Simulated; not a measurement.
Input file for the program:

Input:
```yaml
crystal:
  lattice:
    - [3.7680046605, 0.0, 0.0]
    - [0.0, 3.7680046605, 0.0]
    - [0.0, 0.0, 3.7680046605]
  atoms:
    - { symbol: Pb, position: [0.0, 0.0, 0.0] }
    - { symbol: Se, position: [0.5, 0.5, 0.5] }
kpoints:
  mp_grid: { grid: [11, 11, 11] }
  band_path:
    path:
      - [[0.0, 0.0, 0.0], [0.0, 0.5, 0.0], [0.5, 0.5, 0.0], [0.0, 0.0, 0.0], [0.5, 0.5, 0.5], [0.0, 0.5, 0.0]]  # Γ-X-M-Γ-R-X
      - [[0.5, 0.5, 0.5], [0.5, 0.5, 0.0]]  # R-M
    npoints: 18
hamiltonian:
  xc: r2scan
  pseudopotentials: { kind: paw }
scf:
  n_extra_bands: 8
  convergence: { dr2_threshold: 0.0000000001 }
  occupations: { method: gaussian, width: 0.05 }
checkpoint: { write: metal.run }
output:
  forces: true
  stress: true
  eigenvalues: true
  cutoff_correction: 700 eV
  dos:
    e_range: [-15.0, 12.0]
    de: 0.05
    nscf_kmesh: { grid: [17, 17, 17] }
    projected: { site_lists: { cell: [Pb, Se] } }
```

Output (shortened):

```
Pseudopotential: Pb, paw, valence charge 14
Pseudopotential: Se, paw, valence charge 16
Functional definition: r2SCAN
Crystal: 2 atoms, lattice volume = 53.498 Å³
Basis set: ecut = 500 eV, 1357 PW (Γ), exchange–correlation on 120×120×120 points (64 copies of the dense FFT grid, shifted against one another)
Bands: 23, of which v1, the nominal top of the filled ones, is band 15 counted from 1 (14 counted from 0)
Symmetry: 48 space group operations
Space group: Pm-3m (ITA 221), of the structure as read, at distance tolerance 3.8e-5 Å
k-points: 56 of 1331
SCF iter   1: F=—  HF=-17399.814982 eV  |F-HF|=—  |Δ(HF+E_count)|=         —  Δρ=8.10e-3  dr2=6.12e-2  dr2_τ=5.08e-3  ethr=1.77e-3  ⟨swp⟩=6.7  Hψ=6678  notcnv=0  defer=16
preconditioner: auto → Resta (q_TF=auto, 2.478 Å⁻¹)
SCF iter   2: F=—  HF=-17399.808008 eV  |F-HF|=—  |Δ(HF+E_count)|=   6.97e-3  Δρ=2.76e-3  dr2=5.00e-3  dr2_τ=4.82e-4  ethr=2.04e-4  ⟨swp⟩=2.9  Hψ=2831  notcnv=0  defer=151
SCF iter   3: F=—  HF=-17399.807877 eV  |F-HF|=—  |Δ(HF+E_count)|=   1.32e-4  Δρ=9.74e-4  dr2=5.94e-4  dr2_τ=1.58e-5  ethr=1.67e-5  ⟨swp⟩=2.9  Hψ=2144  notcnv=0  defer=151
SCF iter   4: F=—  HF=-17399.807988 eV  |F-HF|=—  |Δ(HF+E_count)|=   1.11e-4  Δρ=3.83e-4  dr2=4.55e-5  dr2_τ=1.61e-6  ethr=1.98e-6  ⟨swp⟩=2.1  Hψ=1388  notcnv=0  defer=151
SCF iter   5: F=—  HF=-17399.808024 eV  |F-HF|=—  |Δ(HF+E_count)|=   3.61e-5  Δρ=5.84e-5  dr2=1.80e-6  dr2_τ=3.94e-8  ethr=1.52e-7  ⟨swp⟩=2.5  Hψ=1576  notcnv=0  defer=151
SCF iter   6: F=—  HF=-17399.808024 eV  |F-HF|=—  |Δ(HF+E_count)|=   4.27e-7  Δρ=1.04e-5  dr2=4.40e-8  dr2_τ=4.94e-9  ethr=6.01e-9  ⟨swp⟩=2.2  Hψ=1687  notcnv=0  defer=151
SCF iter   7: F=—  HF=-17399.808024 eV  |F-HF|=—  |Δ(HF+E_count)|=   6.13e-8  Δρ=4.74e-6  dr2=1.21e-8  dr2_τ=2.68e-10  ethr=1.47e-10  ⟨swp⟩=2.0  Hψ=1820  notcnv=0  defer=151
SCF iter   8: F=—  HF=-17399.808024 eV  |F-HF|=—  |Δ(HF+E_count)|=  1.82e-11  Δρ=4.97e-7  dr2=1.20e-10  dr2_τ=3.94e-12  ethr=4.05e-11  ⟨swp⟩=2.1  Hψ=1661  notcnv=0  defer=151
SCF iter   9: F=-17399.808024 eV  HF=-17399.808024 eV  |F-HF|=1.82e-11  |Δ(HF+E_count)|=  4.00e-11  Δρ=9.39e-8  dr2=5.70e-12  dr2_τ=2.28e-13  ethr=1.00e-12  ⟨swp⟩=9.8  Hψ=6286  notcnv=0
SCF 1 converged in 9 iterations: F = -17399.808024 eV  dr2 = 5.70e-12
NSCF: frozen V_eff on 110 k-points
NSCF: frozen V_eff on 165 k-points
SCF converged after 9 iterations
Free energy (F): -17399.808024 eV
Harris-Foulkes:  -17399.808024 eV  (|F-HF|=1.82e-11)
Internal energy: -17399.807484 eV  (E = F + TS)
E sigma→0 (E₀):  -17399.807754 eV
Entropy (-TS):   -0.000540 eV (-0.270 meV/atom)
Estimated correction to a cutoff of 700 eV: -0.000495 eV
Fermi energy:    9.579859 eV
--- Per-component energies (eV) ---
  E_band       = -416.496584
  E_kinetic    = 405.110511
  E_local      = -3308.806439  (includes V_loc(G=0)·N_el)
  E_nonlocal   = -244.866872
  E_hartree    = 1549.686950
  E_xc         = -307.290975
  E_vxc        = -251.193380  (∫ρ·V_xc dr)
  E_paw        = -12355.866687  (= ΣΔE_a)
  E_vpaw       = -131.633475  (= ΣTr[D̂ρ^β])
  E_aug_tail   = -0.000195  (compensation charges beyond the density's cutoff)
  E_vtau       = 15.519386  (kinetic-family band-sum trace: ∫τ·v_τ [+ j·A + Jᵃ·Aᵃ] dr)
  E_ewald      = -3136.974509
  E_core_change = -0.799268  (= ΣΔE_core)
  E_smearing   = -0.000540  (= −TS)
  E_closure    =  0.000000  (closes the sum)
  Σ components = -17399.808024   (vs F -17399.808024, Δ=0.00e0)
  [band-id]    e_kinetic+e_local+e_nonlocal+2·e_hartree+e_vxc+e_vpaw+e_augmentation_tail+e_vtau = -416.496564   (vs E_band -416.496584, Δ=1.97e-5)
--- Forces (eV/Å), atoms counted from 1 ---
  atom   1  Pb     0.00000000     0.00000000     0.00000000
  atom   2  Se     0.00000000     0.00000000     0.00000000
  max |Σ_I F_I| component: 0.0 eV/Å
--- Stress (GPa, compression-positive) ---
        0.000067       0.000000       0.000000
        0.000000       0.000067       0.000000
        0.000000       0.000000       0.000067
  P = ⅓ Tr σ = 0.0001 GPa (0.001 kbar)
--- Band table (eV; the first three rows and the last of 56) ---
  k-point 0: bands = ["-37.8918", "-37.8918", "-37.8918", "-37.8907", "-37.8907", "-8.1268", "-8.1268", "-7.9672", "-7.9672", "-7.9672", "-4.1796", "2.4367", "7.9811", "7.9811", "7.9811", "15.2252", "15.2252", "16.0756", "16.0756", "16.0756", "21.9556", "23.0543", "23.0543"]
  k-point 1: bands = ["-37.8918", "-37.8918", "-37.8918", "-37.8907", "-37.8907", "-8.1262", "-8.1173", "-7.9708", "-7.9708", "-7.9669", "-4.1149", "2.2941", "7.9515", "8.0559", "8.0559", "14.9712", "15.2913", "15.8545", "15.8545", "16.2142", "22.4744", "22.6843", "22.6843"]
  k-point 2: bands = ["-37.8918", "-37.8918", "-37.8918", "-37.8907", "-37.8905", "-8.1248", "-8.0921", "-7.9803", "-7.9803", "-7.9660", "-3.9276", "1.8935", "7.9550", "8.2710", "8.2710", "13.8804", "15.2656", "15.2656", "15.4874", "17.2752", "21.7301", "22.4717", "22.4717"]
  k-point 55: bands = ["-37.8921", "-37.8921", "-37.8921", "-37.8896", "-37.8896", "-8.0618", "-8.0597", "-8.0597", "-7.9348", "-7.9348", "-2.1166", "2.8732", "6.8598", "7.0516", "7.0516", "9.3250", "9.3250", "9.7464", "23.8142", "24.1610", "24.1610", "27.5805", "27.5914"]
```

Cost: about 40 core-seconds (a rough figure) on shared cores.

The workflow started from a Materials Project entry (that database holds measured and hypothetical structures alike); the Crystallography Open Database copy checked does not list it. It is not the phase usual at ambient conditions (space group No. 225). Symmetry was held in the r²SCAN relaxation; its stability against distortions is not shown here. Scalar-relativistic: spin–orbit coupling is off unless named, which matters more the heavier the elements.

Potentials: the later of the program's two PAW sets.

The program is a plane-wave DFT code.
